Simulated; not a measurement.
A starting guess for Re2B:

```
CELL_PARAMETERS angstrom
      4.07364     0.00000     0.00000
     -2.03682     3.52787     0.00000
      0.00000     0.00000     4.99133
ATOMIC_POSITIONS crystal
  B  0.33333 0.66667 0.25000
  B  0.66667 0.33333 0.75000
  Re 0.00000 0.00000 0.00000
  Re 0.00000 0.00000 0.50000
  Re 0.33333 0.66667 0.75000
  Re 0.66667 0.33333 0.25000
```

Task: What pressure does the unnamed program at the PBE level (PAW) find here?

Result: 10.3 GPa.

Task: Cell and atoms are relaxed under the start's symmetry. What changes?

Result: The volume grows by 3.3 % and the energy changes by -20 meV/atom; space group P6_3/mmc. Structure at the end of this first relaxation, on a coarse k-mesh:
```
CELL_PARAMETERS angstrom
      4.18553     0.00000     0.00000
     -2.09277     3.62478     0.00000
      0.00000     0.00000     4.88340
ATOMIC_POSITIONS crystal
  B  0.33333 0.66667 0.25000
  B  0.66667 0.33333 0.75000
  Re 0.00000 0.00000 0.00000
  Re 0.00000 0.00000 0.50000
  Re 0.33333 0.66667 0.75000
  Re 0.66667 0.33333 0.25000
```

A made-up cell: these elements were put on the sites of a structure type; neither database checked (COD, Materials Project) lists it. Its standing as an ambient phase is unchecked. Symmetry was held in the PBE relaxation; whether a distortion lowers the energy is not shown. No spin polarisation was allowed. Spin–orbit coupling is left out wherever it is not named.

Potentials: the earlier of the program's two PAW sets.
